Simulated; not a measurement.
This cell of YN (rock salt) is off equilibrium:

```yaml
crystal:
  lattice:
    - [0.00000, 4.90583, 4.90583]
    - [2.45292, 0.00000, 2.45292]
    - [2.45292, 2.45292, 0.00000]
  atoms:
    - { symbol: N, position: [0.00000, 0.00000, 0.00000] }
    - { symbol: N, position: [0.50000, 0.00000, 0.00000] }
    - { symbol: Y, position: [0.25000, 0.57659, 0.45054] }
    - { symbol: Y, position: [0.75000, 0.42341, 0.54946] }
```

The numbers are results of PBE (plane waves to 420 eV, PAW, scalar-relativistic), not measurements. k mesh 6×12×12 (Γ-centred), Fermi-Dirac smearing 0.05 eV. Compression counts positive. YN is run without spin polarisation. YN was relaxed with its symmetry unable to fall.

### Question
What forces act on the atoms (eV/Å, Cartesian)?

### Answer
```tsv
atom	Fx	Fy	Fz
N1	0.000	0.000	0.000
N2	0.000	0.000	0.000
Y3	-0.387	0.714	-1.141
Y4	0.387	-0.714	1.141
```

### Question
Give the stress tensor in GPa and the pressure.

### Answer
```
   1.99    -1.17    -1.03
  -1.17     3.08     0.97
  -1.03     0.97     5.50
```
The pressure, a third of the trace, is 3.52 GPa.

(For displaced atoms, the force is minus the slope of the energy, and its curvature is a force constant, which sets phonon frequencies.)
